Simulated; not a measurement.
An input:

Input:
```yaml
crystal:
  lattice:
    - [0.0, 2.2973288321, 2.2973288321]
    - [2.2973288321, 0.0, 2.2973288321]
    - [2.2973288321, 2.2973288321, 0.0]
  atoms:
    - { symbol: Zr, position: [0.5, 0.5, 0.5] }
    - { symbol: N, position: [0.0, 0.0, 0.0] }
kpoints:
  mp_grid: { grid: [15, 15, 15] }
basis: { xc_grid: 2 }
hamiltonian:
  xc: pbe
  pseudopotentials: { paw: { folder: ./paw }, kind: paw }
scf:
  occupations: { method: gaussian, width: 0.05 }
relax:
  f_tol: 0.01
  max_steps: 60
  cell: { stress_tol: 0.015 }
output: { eigenvalues: true }
```

Question: How many symmetry operations and irreducible k-points will the run report?

Answer: 48 operations, 120 of 3375 k-points.

Question: With a cutoff of 420 eV, how many plane waves at Γ?

Answer: 459.

It took very roughly 10 core-seconds on shared server cores.

Space group Fm-3m (rock salt). The cell was relaxed with PBE under the symmetry of its start. The run is not spin-polarised.

Potentials: the earlier of the program's two PAW sets.

The program is a plane-wave DFT code.
